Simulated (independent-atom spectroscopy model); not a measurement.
**X-ray reflectivity of In₂O₃ / W / Al₂O₃**

Simulated: specular X-ray reflectivity by Parratt recursion with Névot-Croce roughness and Henke factors; no beam divergence or background; θ is the grazing angle of incidence, not 2θ. Photon energy 10000 eV; layers from the top.

```
layer  density (g/cm³)  thickness (nm)  roughness of its top (nm)
In₂O₃             6.62            50.7                        0.4
    W            19.19            13.4                       0.61
Al₂O₃             3.95       substrate                       0.27
```

| θ (°) | log₁₀ R |
| --- | --- |
| 0.06 | -0.01 |
| 0.07 | -0.01 |
| 0.08 | -0.01 |
| 0.09 | -0.02 |
| 0.1 | -0.02 |
| 0.11 | -0.02 |
| 0.12 | -0.02 |
| 0.13 | -0.03 |
| 0.14 | -0.03 |
| 0.15 | -0.03 |
| 0.16 | -0.03 |
| 0.17 | -0.04 |
| 0.18 | -0.04 |
| 0.19 | -0.05 |
| 0.2 | -0.05 |
| 0.21 | -0.06 |
| 0.22 | -0.06 |
| 0.23 | -0.07 |
| 0.24 | -0.08 |
| 0.25 | -0.09 |
| 0.26 | -0.12 |
| 0.27 | -0.16 |
| 0.28 | -0.26 |
| 0.29 | -0.47 |
| 0.3 | -0.52 |
| 0.31 | -1.24 |
| 0.32 | -0.60 |
| 0.33 | -0.62 |
| 0.34 | -1.73 |
| 0.35 | -0.90 |
| 0.36 | -0.55 |
| 0.37 | -0.68 |
| 0.38 | -1.29 |
| 0.39 | -0.92 |
| 0.4 | -0.59 |
| 0.41 | -0.63 |
| 0.42 | -0.96 |
| 0.43 | -1.19 |
| 0.44 | -0.84 |
| 0.45 | -0.79 |

The reflectivity stays below one half from 0.29° on. Away from its ends the grid shows 4 minima deeper than 0.02 in log₁₀ R, and log₁₀ R is -0.8 at 0.45°.
